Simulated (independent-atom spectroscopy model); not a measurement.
Simulated ion backscattering from a thin film (Rutherford cross sections with L'Ecuyer screening, mean atomic weights, no energy loss or resonances); ideal resolution, and atoms about as light as the ion give no peak. Conditions: 2 MeV ⁷Li ions, scattering angle 160°.

**Question.** Which composition gives this spectrum?

| energy (keV) | relative intensity |
| --- | --- |
| 1181 | 6.7 |
| 1614 | 100.0 |
| 1629 | 35.9 |

In this model the signal per atom, relative to the largest, is 0.187 for the peak at 1181, 0.929 for the peak at 1614, 1.00 for the peak at 1629.

A. Cs₂Cr₃I
B. Cs₂Cr₂I
C. CsCrI₃
D. Cs₃Cr₂I₉

**Answer.** C. Assignments: 1181 Cr, 1614 I, 1629 Cs. Intensity over signal per atom gives Cr 6.7/0.187 ≈ 36, I 100.0/0.929 ≈ 110, Cs 35.9/1.00 ≈ 36, in the ratio 1 : 3 : 1.
